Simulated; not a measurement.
Formation energy of PaTe in the rocksalt structure

Computed with an electronic-structure code (plane waves, PAW, 420 eV cutoff): PBEsol, scalar-relativistic, collinear spin, Γ-centred 10×10×10 mesh, 0.05 eV Gaussian smearing; PAW files: the program's generated set soft_2.

The cell was built from a prototype; rock salt is the usual structure of such lanthanide and actinide compounds.

Symmetry: Fm-3m, No. 225, cubic system. The conventional cell has a = 6.046 Å, b = 6.046 Å, c = 6.046 Å, α = 90.00°, β = 90.00°, γ = 90.00°. Pa (site symmetry m-3m) is surrounded by 6 Te at 3.02 Å. Te (site symmetry m-3m) is surrounded by 6 Pa at 3.02 Å. (Shells end 15 % past the nearest neighbour.)

The elements were computed in their standard states with the same datasets, cutoff and functional (metals past bismuth relaxed, though not below 94.5 % of their measured volumes, the rest of the way estimated from pressure and bulk modulus). Total energies depend on the potentials used, so only differences within one code and one set of settings carry meaning.

Energy of the relaxed cell (2 atoms, smearing extrapolated to zero): -20369.543 eV. Elements, in eV/atom: Pa -13466.883, Te -6901.513.

Problem. What is the formation energy?

Solution. [-20369.543 − (1 × -13466.883 + 1 × -6901.513)] / 2 = -0.57 eV/atom, or -55 kJ per mole of atoms.

The value is for 0 K, without zero-point energy. A negative value shows stability against the elements alone, not against other compounds or structures.

With 29 valence electrons in the calculation's cell and no magnetic order, the bands, two electrons each, can't all be full or empty: band theory demands a metal. (Only strong correlation, outside this picture, could make a Mott insulator of it.)

Spin–orbit coupling, which matters for such heavy elements, is left out. The starting moments died out; a magnetic state reached from other starts isn't excluded.

Time and hardware: 5 of the runs behind this (inputs of 2 atoms) took 7.2 to 14 s of wall time each (median 7.5 s), on 4 threads (processor not recorded). Launch command: `dft run input.yaml --threads 4 --pin off --max-ram 4096MiB --backend cpu --events-out ev --progress --plain --runs-dir out`. The program was a development build.
